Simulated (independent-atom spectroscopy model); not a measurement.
## X-ray reflectivity of Ir / SiO₂

Model calculation of the specular X-ray reflectivity by Parratt recursion with Névot-Croce roughness and Henke factors; no beam divergence or background; θ is the grazing angle of incidence, not 2θ. Photon energy 8047.8 eV; layers from the top.

| layer | density (g/cm³) | thickness (nm) | roughness of its top (nm) |
| --- | --- | --- | --- |
| Ir | 20.91 | 10.7 | 0.71 |
| SiO₂ | 2.2 | substrate | 0.17 |

```tsv
θ (°)	log₁₀ R
0.1	-0.02
0.15	-0.02
0.2	-0.03
0.25	-0.04
0.3	-0.05
0.35	-0.07
0.4	-0.09
0.45	-0.11
0.5	-0.16
0.55	-0.24
0.6	-0.42
0.65	-0.87
0.7	-1.91
0.75	-1.58
0.8	-1.31
0.85	-1.37
0.9	-1.64
0.95	-2.22
1	-4.17
1.05	-2.70
1.1	-2.24
1.15	-2.14
1.2	-2.22
1.25	-2.46
1.3	-2.92
1.35	-3.67
1.4	-3.43
1.45	-3.00
1.5	-2.84
1.55	-2.85
1.6	-2.98
1.65	-3.22
1.7	-3.56
1.75	-3.75
1.8	-3.62
1.85	-3.46
1.9	-3.40
1.95	-3.43
2	-3.54
2.05	-3.70
2.1	-3.86
2.15	-3.93
2.2	-3.91
2.25	-3.86
2.3	-3.85
2.35	-3.89
2.4	-3.96
2.45	-4.06
2.5	-4.14
2.55	-4.18
```

The reflectivity stays below one half from 0.6° on. Away from its ends the grid shows 5 minima deeper than 0.02 in log₁₀ R, and log₁₀ R is -4.2 at 2.55°.
